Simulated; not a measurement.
Input file for the program:

Input:
```yaml
crystal:
  lattice:
    - [-1.9795039577, 1.9795039577, 6.5645739971]
    - [1.9795039577, -1.9795039577, 6.5645739971]
    - [1.9795039577, 1.9795039577, -6.5645739971]
  atoms:
    - { symbol: K, position: [0.6476326589, 0.6476326589, 0.0] }
    - { symbol: K, position: [0.3523673411, 0.3523673411, 0.0] }
    - { symbol: Mg, position: [0.0, 0.0, 0.0] }
    - { symbol: F, position: [0.5, 0.0, 0.5] }
    - { symbol: F, position: [0.0, 0.5, 0.5] }
    - { symbol: F, position: [0.8477893535, 0.8477893535, 0.0] }
    - { symbol: F, position: [0.1522106465, 0.1522106465, 0.0] }
kpoints:
  mp_grid: { grid: [10, 10, 10] }
  band_path:
    path:
      - [[0.0, 0.0, 0.0], [0.0, 0.0, 0.5], [0.25, 0.25, 0.25], [0.0, 0.5, 0.0], [0.0, 0.0, 0.0], [0.5, 0.5, -0.5], [0.2727321054, 0.7272678946, -0.2727321054]]  # Γ-X-P-N-Γ-M-S
      - [[-0.2727321054, 0.2727321054, 0.2727321054], [0.0, 0.0, 0.0]]  # S_0-Γ
      - [[0.0, 0.0, 0.5], [-0.0454642108, 0.0454642108, 0.5]]  # X-R
      - [[0.5, 0.5, -0.0454642108], [0.5, 0.5, -0.5]]  # G-M
      - [VBM, CBM]
    npoints: 12
hamiltonian:
  xc: r2scan
  pseudopotentials: { kind: paw }
scf:
  n_extra_bands: 14
  convergence: { dr2_threshold: 0.0000000001 }
  occupations: { method: fixed }
checkpoint: { write: static.run }
output:
  forces: true
  stress: true
  eigenvalues: true
  cutoff_correction: 700 eV
  dos:
    e_range: [-15.0, 12.0]
    de: 0.05
    nscf_kmesh: { grid: [15, 15, 15] }
    projected: { site_lists: { cell: [F, K, Mg] } }
```

Output (shortened):

```
basis.fft_grid_basis auto: the FFT boxes are laid along the combinations [[1, 0, 1], [0, 1, 1], [0, 0, 1]] of the cell's own vectors, 3.959, 3.959 and 7.137 Å …
Pseudopotential: K, paw, valence charge 9
Pseudopotential: Mg, paw, valence charge 10
Pseudopotential: F, paw, valence charge 7
Functional definition: r2SCAN
Crystal: 7 atoms, lattice volume = 102.891 Å³
Basis set: ecut = 500 eV, 2599 PW (Γ), FFT grids on a1+a3, a2+a3, a3, exchange–correlation on 120×120×216 points (64 copies of the dense FFT grid, shifted against one another)
Bands: 42, of which v1, the nominal top of the filled ones, is band 28 counted from 1 (27 counted from 0)
Symmetry: 16 space group operations
Space group: I4/mmm (ITA 139), of the structure as read, at distance tolerance 4.7e-5 Å
k-points: 102 of 1000
SCF iter   1: F=—  HF=-8262.432868 eV  |F-HF|=—  |Δ(HF+E_count)|=         —  Δρ=7.92e-3  dr2=5.50e-2  dr2_τ=1.30e-1  ethr=1.77e-3  ⟨swp⟩=4.4  Hψ=16155  notcnv=0  defer=1067
preconditioner: auto → Resta (q_TF=auto, 2.465 Å⁻¹)
SCF iter   2: F=—  HF=-8262.570278 eV  |F-HF|=—  |Δ(HF+E_count)|=   1.37e-1  Δρ=3.61e-3  dr2=6.05e-3  dr2_τ=1.19e-3  ethr=9.83e-5  ⟨swp⟩=3.0  Hψ=8239  notcnv=0  defer=1220
SCF iter   3: F=—  HF=-8262.569336 eV  |F-HF|=—  |Δ(HF+E_count)|=   9.42e-4  Δρ=1.23e-3  dr2=1.09e-3  dr2_τ=1.26e-4  ethr=1.08e-5  ⟨swp⟩=3.0  Hψ=6195  notcnv=0  defer=1224
SCF iter   4: F=—  HF=-8262.569045 eV  |F-HF|=—  |Δ(HF+E_count)|=   2.91e-4  Δρ=2.93e-4  dr2=4.39e-5  dr2_τ=7.92e-6  ethr=1.95e-6  ⟨swp⟩=2.1  Hψ=5014  notcnv=0  defer=1224
SCF iter   5: F=—  HF=-8262.569053 eV  |F-HF|=—  |Δ(HF+E_count)|=   8.63e-6  Δρ=9.48e-5  dr2=5.43e-6  dr2_τ=9.51e-7  ethr=7.83e-8  ⟨swp⟩=2.0  Hψ=5683  notcnv=0  defer=1086
SCF iter   6: F=—  HF=-8262.569054 eV  |F-HF|=—  |Δ(HF+E_count)|=   1.14e-6  Δρ=3.07e-5  dr2=5.09e-7  dr2_τ=9.83e-8  ethr=9.70e-9  ⟨swp⟩=2.0  Hψ=6244  notcnv=0  defer=827
SCF iter   7: F=—  HF=-8262.569055 eV  |F-HF|=—  |Δ(HF+E_count)|=   3.02e-7  Δρ=7.11e-6  dr2=3.51e-8  dr2_τ=8.22e-9  ethr=9.09e-10  ⟨swp⟩=2.0  Hψ=5938  notcnv=0  defer=827
SCF iter   8: F=—  HF=-8262.569055 eV  |F-HF|=—  |Δ(HF+E_count)|=   6.71e-8  Δρ=1.12e-6  dr2=1.35e-9  dr2_τ=1.21e-10  ethr=6.27e-11  ⟨swp⟩=2.0  Hψ=5993  notcnv=0  defer=827
SCF iter   9: F=-8262.569055 eV  HF=-8262.569055 eV  |F-HF|=1.64e-11  |Δ(HF+E_count)|=   2.72e-9  Δρ=2.67e-7  dr2=6.77e-11  dr2_τ=9.61e-12  ethr=1.00e-12  ⟨swp⟩=12.1  Hψ=29471  notcnv=0
SCF 1 converged in 9 iterations: F = -8262.569055 eV  dr2 = 6.77e-11
NSCF: frozen V_eff on 30 k-points
NSCF: frozen V_eff on 30 k-points
NSCF: frozen V_eff on 30 k-points
NSCF: frozen V_eff on 29 k-points
NSCF: frozen V_eff on 11 k-points
NSCF: frozen V_eff on 7 k-points
NSCF: frozen V_eff on 7 k-points
NSCF: frozen V_eff on 3 k-points
NSCF: frozen V_eff on 125 k-points
NSCF: frozen V_eff on 288 k-points
SCF converged after 9 iterations
Free energy (F): -8262.569055 eV
Harris-Foulkes:  -8262.569055 eV  (|F-HF|=1.64e-11)
Internal energy: -8262.569055 eV  (E = F + TS)
E sigma→0 (E₀):  -8262.569055 eV
Estimated correction to a cutoff of 700 eV: -0.028341 eV
Fermi energy:    1.633479 eV
--- Per-component energies (eV) ---
  E_band       = -695.748703
  E_kinetic    = 1424.445254
  E_local      = -5413.120830  (includes V_loc(G=0)·N_el)
  E_nonlocal   = 411.414826
  E_hartree    = 2038.681457
  E_xc         = -617.323851
  E_vxc        = -884.837370  (∫ρ·V_xc dr)
  E_paw        = -2684.109480  (= ΣΔE_a)
  E_vpaw       = -370.862035  (= ΣTr[D̂ρ^β])
  E_aug_tail   = 0.004276  (compensation charges beyond the density's cutoff)
  E_vtau       = 59.844652  (kinetic-family band-sum trace: ∫τ·v_τ [+ j·A + Jᵃ·Aᵃ] dr)
  E_ewald      = -3422.016563
  E_core_change = -0.544144  (= ΣΔE_core)
  E_smearing   =  0.000000  (= −TS)
  E_closure    =  0.000000  (closes the sum)
  Σ components = -8262.569055   (vs F -8262.569055, Δ=0.00e0)
  [band-id]    e_kinetic+e_local+e_nonlocal+2·e_hartree+e_vxc+e_vpaw+e_augmentation_tail+e_vtau = -695.748312   (vs E_band -695.748703, Δ=3.91e-4)
--- Forces (eV/Å), atoms counted from 1 ---
  atom   1  K      0.00000000     0.00000000    -0.00207021
  atom   2  K      0.00000000     0.00000000     0.00207021
  atom   3  Mg     0.00000000     0.00000000     0.00000000
  atom   4  F      0.00000000     0.00000000     0.00000000
  atom   5  F      0.00000000     0.00000000     0.00000000
  atom   6  F      0.00000000     0.00000000     0.00050306
  atom   7  F      0.00000000     0.00000000    -0.00050306
  max |Σ_I F_I| component: 4.61e-19 eV/Å
--- Stress (GPa, compression-positive) ---
        0.007216       0.000000       0.000000
        0.000000       0.007216       0.000000
        0.000000       0.000000      -0.014629
  P = ⅓ Tr σ = -0.0001 GPa (-0.001 kbar)
--- Band table (eV; the first three rows and the last of 102) ---
  k-point 0: bands = ["-71.4532", "-36.5820", "-36.5820", "-36.5600", "-25.1831", "-25.1192", "-19.6813", "-19.1709", "-18.5317", "-18.5188", "-7.9938", "-7.8766", "-7.8766", "-7.8202", "-7.8202", "-7.7769", "-0.8551", "-0.8551", "-0.2994", "0.5217", …
  k-point 1: bands = ["-71.4532", "-36.5829", "-36.5829", "-36.5599", "-25.1762", "-25.1176", "-19.6525", "-19.1879", "-18.5353", "-18.5248", "-8.0022", "-7.9007", "-7.8693", "-7.8284", "-7.8077", "-7.7707", "-0.9710", "-0.7377", "-0.2926", "0.5597", …
  k-point 2: bands = ["-71.4531", "-36.5852", "-36.5851", "-36.5598", "-25.1586", "-25.1138", "-19.5742", "-19.2319", "-18.5410", "-18.5387", "-8.0182", "-7.9635", "-7.8697", "-7.8504", "-7.8087", "-7.7616", "-1.2392", "-0.4274", "-0.2526", "0.2957", …
  k-point 101: bands = ["-71.4532", "-36.5820", "-36.5820", "-36.5600", "-25.1635", "-25.1389", "-19.6914", "-19.1709", "-18.5250", "-18.5124", "-8.0020", "-7.9116", "-7.9116", "-7.7851", "-7.7842", "-7.7842", "-0.8452", "-0.8452", "-0.1443", "0.5989", …
```

Cost: about 2.7 core-minutes (a rough figure) on shared cores.

The first step of the workflow began from a Materials Project structure, measured or hypothetical; the Crystallography Open Database copy checked does not list it. Its standing as an ambient phase is unchecked. Symmetry was held in the r²SCAN relaxation; its stability against distortions is not shown here.

Potentials: the later of the program's two PAW sets.

The program is a plane-wave DFT code.
